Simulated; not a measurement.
A relaxation computed with an electronic-structure code, from input to last step.

```yaml
crystal:
  lattice:
    - [5.6087806342, 0.0, 0.0]
    - [-2.8043903171, 4.8573465134, 0.0]
    - [0.0, 0.0, 4.791871199]
  atoms:
    - { symbol: Sb, position: [0.3333333333, 0.6666666667, 0.75] }
    - { symbol: Sb, position: [0.6666666667, 0.3333333333, 0.25] }
    - { symbol: Pt, position: [0.0, 0.0, 0.5] }
    - { symbol: Pt, position: [0.0, 0.0, 0.0] }
    - { symbol: "N", position: [0.146, 0.2919999999, 0.25] }
    - { symbol: "N", position: [0.854, 0.146, 0.75] }
    - { symbol: "N", position: [0.854, 0.7080000001, 0.75] }
    - { symbol: "N", position: [0.146, 0.854, 0.25] }
    - { symbol: "N", position: [0.7080000001, 0.854, 0.25] }
    - { symbol: "N", position: [0.2919999999, 0.146, 0.75] }
basis:
  ecutwfc: 420
kpoints:
  mp_grid: { grid: [6, 6, 4] }
hamiltonian:
  xc: pbe
scf:
  occupations: { method: gaussian, width: 0.1 }
  lower_state_search: "off"
output:
  forces: true
  stress: true
  eigenvalues: true
relax:
  adjacent_minimum: "off"
  f_tol: 0.04
  max_steps: 70
  cell: { stress_tol: 0.4 }
```

```bash
dft run input.yaml --threads 1 --pin off --max-ram 2560MiB --backend cpu --events-out ev --progress --plain --runs-dir out
```

Computed with an electronic-structure code, DFT PBE, scalar-relativistic, plane waves, PAW.

Of 12 frames 10 are shown, positions in Å and forces in eV/Å; the SCF threshold varies from step to step. Steps run on the plane waves of an earlier cell, with a Pulay correction in the pressure. The basis is chosen afresh for the last frame, the zero of the energies, and at times for earlier ones too; energy and pressure can step there, also at an unchanged geometry. Here that happened at step 8 (-25 meV/atom, 2.1 GPa); frames between the last choice of the basis and such a step carry an error that grows, as the cell changes, to that size.

```xyz
10
Lattice="5.6088 0.0000 0.0000 -2.8044 4.8573 0.0000 0.0000 0.0000 4.7919" Properties=species:S:1:pos:R:3:forces:R:3 pbc="T T T" step=1 free_energy_over_end_meV_per_atom=662.22 pressure_GPa=43.59
Sb    0.0000    3.2382    3.5939    0.0000    0.0000    0.0000
Sb    2.8044    1.6191    1.1980    0.0000    0.0000    0.0000
Pt    0.0000    0.0000    2.3959    0.0000    0.0000    0.0000
Pt    0.0000    0.0000    0.0000    0.0000    0.0000    0.0000
N     0.0000    1.4183    1.1980    0.0000    7.6941    0.0000
N     4.3805    0.7092    3.5939   -6.6632    3.8470    0.0000
N     2.8044    3.4390    3.5939    0.0000   -7.6941    0.0000
N    -1.5761    4.1482    1.1980    6.6632   -3.8470    0.0000
N     1.5761    4.1482    1.1980   -6.6632   -3.8470    0.0000
N     1.2283    0.7092    3.5939    6.6632    3.8470    0.0000
10
Lattice="5.5464 0.0000 0.0000 -2.7732 4.8033 0.0000 0.0000 0.0000 5.0275" Properties=species:S:1:pos:R:3:forces:R:3 pbc="T T T" step=2 free_energy_over_end_meV_per_atom=195.38 pressure_GPa=11.76
Sb    0.0000    3.2022    3.7706    0.0000    0.0000    0.0000
Sb    2.7732    1.6011    1.2569    0.0000    0.0000    0.0000
Pt    0.0000    0.0000    2.5137    0.0000    0.0000    0.0000
Pt    0.0000    0.0000    0.0000    0.0000    0.0000    0.0000
N     0.0000    1.5218    1.2569    0.0000    2.3636    0.0000
N     4.2284    0.7609    3.7706   -2.0469    1.1818    0.0000
N     2.7732    3.2815    3.7706    0.0000   -2.3636    0.0000
N    -1.4553    4.0424    1.2569    2.0469   -1.1818    0.0000
N     1.4553    4.0424    1.2569   -2.0469   -1.1818    0.0000
N     1.3179    0.7609    3.7706    2.0469    1.1818    0.0000
10
Lattice="5.3180 0.0000 0.0000 -2.6590 4.6055 0.0000 0.0000 0.0000 5.1371" Properties=species:S:1:pos:R:3:forces:R:3 pbc="T T T" step=3 free_energy_over_end_meV_per_atom=119.60 pressure_GPa=11.30
Sb    0.0000    3.0704    3.8528    0.0000    0.0000    0.0000
Sb    2.6590    1.5352    1.2843    0.0000    0.0000    0.0000
Pt    0.0000    0.0000    2.5685    0.0000    0.0000    0.0000
Pt    0.0000    0.0000    0.0000    0.0000    0.0000    0.0000
N     0.0000    1.5536    1.2843    0.0000    0.8452    0.0000
N     3.9726    0.7768    3.8528   -0.7319    0.4226    0.0000
N     2.6590    3.0520    3.8528    0.0000   -0.8452    0.0000
N    -1.3136    3.8288    1.2843    0.7319   -0.4226    0.0000
N     1.3136    3.8288    1.2843   -0.7319   -0.4226    0.0000
N     1.3454    0.7768    3.8528    0.7319    0.4226    0.0000
10
Lattice="5.1945 0.0000 0.0000 -2.5972 4.4986 0.0000 0.0000 0.0000 5.6060" Properties=species:S:1:pos:R:3:forces:R:3 pbc="T T T" step=5 free_energy_over_end_meV_per_atom=45.55 pressure_GPa=-0.63
Sb    0.0000    2.9990    4.2045    0.0000    0.0000    0.0000
Sb    2.5972    1.4995    1.4015    0.0000    0.0000    0.0000
Pt    0.0000    0.0000    2.8030    0.0000    0.0000    0.0000
Pt    0.0000    0.0000    0.0000    0.0000    0.0000    0.0000
N     0.0000    1.5275    1.4015    0.0000   -0.1936    0.0000
N     3.8716    0.7638    4.2045    0.1677   -0.0968    0.0000
N     2.5972    2.9710    4.2045    0.0000    0.1936    0.0000
N    -1.2744    3.7348    1.4015   -0.1677    0.0968    0.0000
N     1.2744    3.7348    1.4015    0.1677    0.0968    0.0000
N     1.3229    0.7638    4.2045   -0.1677   -0.0968    0.0000
10
Lattice="5.0934 0.0000 0.0000 -2.5467 4.4110 0.0000 0.0000 0.0000 5.7920" Properties=species:S:1:pos:R:3:forces:R:3 pbc="T T T" step=6 free_energy_over_end_meV_per_atom=40.34 pressure_GPa=-0.88
Sb    0.0000    2.9406    4.3440    0.0000    0.0000    0.0000
Sb    2.5467    1.4703    1.4480    0.0000    0.0000    0.0000
Pt    0.0000    0.0000    2.8960    0.0000    0.0000    0.0000
Pt    0.0000    0.0000    0.0000    0.0000    0.0000    0.0000
N     0.0000    1.4941    1.4480    0.0000   -0.1518    0.0000
N     3.7994    0.7470    4.3440    0.1315   -0.0759    0.0000
N     2.5467    2.9169    4.3440    0.0000    0.1518    0.0000
N    -1.2528    3.6639    1.4480   -0.1315    0.0759    0.0000
N     1.2528    3.6639    1.4480    0.1315    0.0759    0.0000
N     1.2939    0.7470    4.3440   -0.1315   -0.0759    0.0000
10
Lattice="5.1115 0.0000 0.0000 -2.5558 4.4267 0.0000 0.0000 0.0000 5.7485" Properties=species:S:1:pos:R:3:forces:R:3 pbc="T T T" step=7 free_energy_over_end_meV_per_atom=39.47 pressure_GPa=0.22
Sb    0.0000    2.9511    4.3114    0.0000    0.0000    0.0000
Sb    2.5558    1.4756    1.4371    0.0000    0.0000    0.0000
Pt    0.0000    0.0000    2.8743    0.0000    0.0000    0.0000
Pt    0.0000    0.0000    0.0000    0.0000    0.0000    0.0000
N     0.0000    1.4916    1.4371    0.0000    0.0150    0.0000
N     3.8198    0.7458    4.3114   -0.0130    0.0075    0.0000
N     2.5558    2.9351    4.3114    0.0000   -0.0150    0.0000
N    -1.2640    3.6809    1.4371    0.0130   -0.0075    0.0000
N     1.2640    3.6809    1.4371   -0.0130   -0.0075    0.0000
N     1.2917    0.7458    4.3114    0.0130    0.0075    0.0000
10
Lattice="5.1115 0.0000 0.0000 -2.5558 4.4267 0.0000 0.0000 0.0000 5.7485" Properties=species:S:1:pos:R:3:forces:R:3 pbc="T T T" step=8 free_energy_over_end_meV_per_atom=14.08 pressure_GPa=2.28
Sb    0.0000    2.9511    4.3114    0.0000    0.0000    0.0000
Sb    2.5558    1.4756    1.4371    0.0000    0.0000    0.0000
Pt    0.0000    0.0000    2.8743    0.0000    0.0000    0.0000
Pt    0.0000    0.0000    0.0000    0.0000    0.0000    0.0000
N     0.0000    1.4916    1.4371    0.0000    0.0175    0.0000
N     3.8198    0.7458    4.3114   -0.0152    0.0088    0.0000
N     2.5558    2.9351    4.3114    0.0000   -0.0175    0.0000
N    -1.2640    3.6809    1.4371    0.0152   -0.0088    0.0000
N     1.2640    3.6809    1.4371   -0.0152   -0.0088    0.0000
N     1.2917    0.7458    4.3114    0.0152    0.0088    0.0000
10
Lattice="5.0024 0.0000 0.0000 -2.5012 4.3322 0.0000 0.0000 0.0000 6.0766" Properties=species:S:1:pos:R:3:forces:R:3 pbc="T T T" step=10 free_energy_over_end_meV_per_atom=1.66 pressure_GPa=0.48
Sb    0.0000    2.8881    4.5574    0.0000    0.0000    0.0000
Sb    2.5012    1.4441    1.5191    0.0000    0.0000    0.0000
Pt    0.0000    0.0000    3.0383    0.0000    0.0000    0.0000
Pt    0.0000    0.0000    0.0000    0.0000    0.0000    0.0000
N     0.0000    1.4462    1.5191    0.0000   -0.0247    0.0000
N     3.7499    0.7231    4.5574    0.0214   -0.0123    0.0000
N     2.5012    2.8860    4.5574    0.0000    0.0247    0.0000
N    -1.2487    3.6091    1.5191   -0.0214    0.0123    0.0000
N     1.2487    3.6091    1.5191    0.0214    0.0123    0.0000
N     1.2525    0.7231    4.5574   -0.0214   -0.0123    0.0000
10
Lattice="5.0188 0.0000 0.0000 -2.5094 4.3464 0.0000 0.0000 0.0000 6.0708" Properties=species:S:1:pos:R:3:forces:R:3 pbc="T T T" step=11 free_energy_over_end_meV_per_atom=1.70 pressure_GPa=-0.18
Sb    0.0000    2.8976    4.5531    0.0000    0.0000    0.0000
Sb    2.5094    1.4488    1.5177    0.0000    0.0000    0.0000
Pt    0.0000    0.0000    3.0354    0.0000    0.0000    0.0000
Pt    0.0000    0.0000    0.0000    0.0000    0.0000    0.0000
N     0.0000    1.4473    1.5177    0.0000   -0.0113    0.0000
N     3.7653    0.7237    4.5531    0.0098   -0.0057    0.0000
N     2.5094    2.8991    4.5531    0.0000    0.0113    0.0000
N    -1.2560    3.6227    1.5177   -0.0098    0.0057    0.0000
N     1.2560    3.6227    1.5177    0.0098    0.0057    0.0000
N     1.2534    0.7237    4.5531   -0.0098   -0.0057    0.0000
10
Lattice="5.0188 0.0000 0.0000 -2.5094 4.3464 0.0000 0.0000 0.0000 6.0708" Properties=species:S:1:pos:R:3:forces:R:3 pbc="T T T" step=12 free_energy_over_end_meV_per_atom=0.00 pressure_GPa=-0.02
Sb    0.0000    2.8976    4.5531    0.0000    0.0000    0.0000
Sb    2.5094    1.4488    1.5177    0.0000    0.0000    0.0000
Pt    0.0000    0.0000    3.0354    0.0000    0.0000    0.0000
Pt    0.0000    0.0000    0.0000    0.0000    0.0000    0.0000
N     0.0000    1.4473    1.5177    0.0000   -0.0114    0.0000
N     3.7653    0.7237    4.5531    0.0099   -0.0057    0.0000
N     2.5094    2.8991    4.5531    0.0000    0.0114    0.0000
N    -1.2560    3.6227    1.5177   -0.0099    0.0057    0.0000
N     1.2560    3.6227    1.5177    0.0099    0.0057    0.0000
N     1.2534    0.7237    4.5531   -0.0099   -0.0057    0.0000
```

The start puts this composition into another compound's structure type, which needn't suit it. At the end the space group is P6_3/mmc (tolerance 0.05 Å).

It took 2.2 min on 1 thread of Arm Neoverse V1 (shared host), peak memory 0.47 GiB.

The k mesh is coarse. Spin–orbit coupling is left out, which can shift energies with elements as heavy as these.